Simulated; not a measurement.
RuP$_{2}$ (space group Pnnm)

```
RuP2
1.0
   10.15369     0.00000     0.00000
    5.07684     5.83876     0.00000
    0.00000     0.00000     2.85013
P Ru
8 4
Direct
  0.73270   0.87187   0.50000
  0.23270   0.87187   0.50000
  0.26730   0.12813   0.50000
  0.76730   0.12813   0.50000
  0.10457   0.62813   0.00000
  0.60457   0.62813   0.00000
  0.89543   0.37187   0.00000
  0.39543   0.37187   0.00000
  0.00000   0.50000   0.50000
  0.50000   0.50000   0.50000
  0.00000   0.00000   0.00000
  0.50000   0.00000   0.00000
```

A phonon eigenvector at S = (0.5, 0.5, 0.0) is frozen into this cell: atom i moves by Q times the vector below, so Q is the largest atomic displacement, in Å. The cell is held. It is one choice among 2 degenerate patterns. (q is in reciprocal vectors of the primitive cell; the cell shown is doubled to hold the pattern.)

```json
[
 {"atom": "P1", "x": "0.626", "y": "-0.780", "z": "0.000"},
 {"atom": "P2", "x": "-0.626", "y": "0.780", "z": "0.000"},
 {"atom": "P3", "x": "0.626", "y": "-0.780", "z": "0.000"},
 {"atom": "P4", "x": "-0.626", "y": "0.780", "z": "0.000"},
 {"atom": "P5", "x": "-0.047", "y": "-0.313", "z": "0.000"},
 {"atom": "P6", "x": "0.047", "y": "0.313", "z": "0.000"},
 {"atom": "P7", "x": "-0.047", "y": "-0.313", "z": "0.000"},
 {"atom": "P8", "x": "0.047", "y": "0.313", "z": "0.000"},
 {"atom": "Ru9", "x": "-0.100", "y": "0.210", "z": "0.000"},
 {"atom": "Ru10", "x": "0.100", "y": "-0.210", "z": "0.000"},
 {"atom": "Ru11", "x": "0.237", "y": "-0.131", "z": "0.000"},
 {"atom": "Ru12", "x": "-0.237", "y": "0.131", "z": "0.000"}
]
```

The numbers are results of LDA (plane waves to 420 eV, PAW, scalar-relativistic), not measurements. k mesh 6×6×12 (Γ-centred), Fermi-Dirac smearing 0.05 eV. RuP2 is run without spin polarisation. RuP2 was relaxed with its symmetry unable to fall.

| Q (Å) | −dE/dQ from forces (eV/Å) |
|---|---|
| -0.100 | 9.969 |
| -0.083 | 8.237 |
| -0.067 | 6.543 |
| -0.050 | 4.879 |
| -0.033 | 3.239 |
| -0.017 | 1.616 |
| 0.000 | 0.000 |
| 0.017 | -1.616 |
| 0.033 | -3.239 |
| 0.050 | -4.879 |
| 0.067 | -6.543 |
| 0.083 | -8.237 |
| 0.100 | -9.969 |

### Question
What harmonic wavenumber does the curvature at Q = 0 give?

### Answer
403 cm⁻¹. E″ = 96.85 eV/Å², M = Σ mᵢ|uᵢ|² = 162.1 u, ν̃ = 521.5·√(|E″|/M).

(For displaced atoms, the force is minus the slope of the energy, and its curvature is a force constant, which sets phonon frequencies.)
